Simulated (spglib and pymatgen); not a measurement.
```yaml
crystal:
  lattice:
    - [4.09667, 0.00000, 0.00000]
    - [0.00000, 4.09667, 0.00000]
    - [0.00000, 0.00000, 4.09667]
  atoms:
    - { symbol: Sc, position: [0.00000, 0.00000, 0.00000] }
    - { symbol: B, position: [0.50000, 0.50000, 0.50000] }
    - { symbol: Rh, position: [0.00000, 0.50000, 0.50000] }
    - { symbol: Rh, position: [0.50000, 0.00000, 0.50000] }
    - { symbol: Rh, position: [0.50000, 0.50000, 0.00000] }
```

Task: Give the reciprocal lattice vectors (with 2π) and the volume of the Brillouin zone.

Result: rows in 1/Å:
```
1.5337  0.0000  0.0000
0.0000  1.5337  0.0000
0.0000  0.0000  1.5337
```

Zone volume 3.608 Å⁻³.

Task: How many irreducible k-points remain of a Γ-centred 8×8×8 mesh, with time reversal?

Result: 35 of 512.

Coordinates from mp-569875 of the Materials Project (computed, not measured). By spglib and pymatgen, symprec 0.01 Å.
